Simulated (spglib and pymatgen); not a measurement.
```yaml
crystal:
  lattice:
    - [3.85747, 0.00000, 0.00000]
    - [-1.92873, 3.34067, 0.00000]
    - [0.00000, 0.00000, 6.40192]
  atoms:
    - { symbol: Mg, position: [0.00000, 0.00000, 0.00000] }
    - { symbol: Br, position: [0.33333, 0.66667, 0.23348] }
    - { symbol: Br, position: [0.66667, 0.33333, 0.76652] }
```

### Question
Write the same structure as an XYZ file.

### Answer

```xyz
3
Lattice="3.8575 0.0000 0.0000 -1.9287 3.3407 0.0000 0.0000 0.0000 6.4019" Properties=species:S:1:pos:R:3 pbc="T T T"
Mg     0.0000     0.0000     0.0000
Br     0.0000     2.2271     1.4947
Br     1.9287     1.1136     4.9072
```

Structure: Materials Project mp-30034, relaxed with DFT. Worked out with spglib and pymatgen to 0.01 Å.
